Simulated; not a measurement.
## Notes on YbBPd3

```xyz
5
Lattice="3.9623 -0.0566 0.1269 -0.0566 4.1535 0.0254 0.1269 0.0254 4.1740" Properties=species:S:1:pos:R:3 pbc="T T T"
Pd    3.7646    2.1272    1.9560
Pd    2.0986    4.0924    2.4369
Pd    2.2732    2.1143    4.1757
Yb    0.2545    4.0622    4.1417
B     2.0375    2.1084    2.1525
```

Single point with PBE, no spin polarisation. Cutoff 420 eV, PAW datasets, 5×4×4 (shifted by 0.5, 0, 0 steps) k mesh, fermi-dirac filling (width 0.1 eV).

Problem. Is it stable against the elements?

Solution. 0.01 eV an atom against the elements' usual phases (free molecules for gases, crystals otherwise, with no correction for O₂ or N₂), too near zero to call. Relaxing would lower it.

Problem. Is the cell too large or too small?

Solution. The pressure is 42.7 GPa (compression positive), so with the atoms held at these fractions the cell would first expand; the forces are large, so a full relaxation may end otherwise. The principal stresses 32.8, 38.7, 56.7 GPa differ, so its shape would change too.

Problem. Where is the largest force?

Solution. The largest is on Pd1: 8.76 eV/Å, components (8.63, -1.35, 0.71). It makes 165° with the line to a nearest neighbour, B5 at 1.74 Å, pointing away from it.

Problem. What happens at the Fermi level?

Solution. It is a metal, with about 4 states/eV a cell as the mean within 0.25 eV of the Fermi level, mostly Yb f (27 %), B p (25 %) and Pd d (24 %).

Origin: a strained cell with displaced atoms, so it need not be a known compound. Caveats: no spin polarisation, so a magnetic state may lie lower; the k mesh is coarse if the cell is a metal; atoms or cell far from equilibrium; f levels without a U or exact exchange are poorly placed.

Cost: the run behind this (5 atoms in its input) needed 24 s of wall time on 2 threads (processor not recorded). Launch command: `dft run input.yaml --threads 2 --pin off --max-ram 2560MiB --backend cpu --events-out ev --progress --plain --runs-dir out`. The program was a development build.
